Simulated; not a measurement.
In the unnamed program at the PBEsol level (PAW), C in the orthorhombic phase (Ibam; C on 8j, C on 4a) relaxes to a = 2.646 Å, b = 5.522 Å, c = 4.645 Å.

It is gapped at this level: 2.71 eV (smallest direct gap 2.72 eV). Electrons at the band edge weigh 0.53, 1.5, 4.0 mₑ (principal values). The hole mass is 0.46, 0.52, 1.0 mₑ (principal values).

An equation-of-state fit gives a bulk modulus of 389 GPa. The elastic constants imply a Debye temperature near 2050 K.

The start of the workflow was typed in or built on a structure type; neither database checked (COD, Materials Project) lists it. It is not the phase usual at ambient conditions (space group No. 194, 227). The cell was relaxed with PBEsol under the symmetry of its start; its stability against distortions is not shown here. The volume moved by 18 % from the start of the relaxation.

Potentials: the earlier of the program's two PAW sets. The files were generated under PBE; for other functionals the program regenerates the frozen cores, and for LDA and PBEsol the local potential too.
